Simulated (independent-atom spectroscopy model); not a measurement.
# MnNb₃S₆: electron backscattering and penetration

Material: MnNb₃S₆, density 4.704 g/cm³ (from a DFT-relaxed cell). Monte Carlo simulation with 6000 electron tracks, free-atom Dirac elastic cross sections and the Joy-Luo stopping power; no straggling, secondaries or channelling.

Beam tilt 45° from the normal.

```tsv
beam (keV)	backscatter coefficient	mean exit energy / beam energy	depth holding 99 % of tracks (nm)	median deposition depth (nm)	radius holding 90 % of exits (nm)
3	0.39	0.70	86	23	52
10	0.40	0.73	560	160	350
20	0.41	0.73	1800	520	1100
```

Run: 0.88 s of CPU time on 1 thread of Intel(R) Xeon(R) Processor @ 2.60GHz (shared host), peak memory 0.87 GiB.
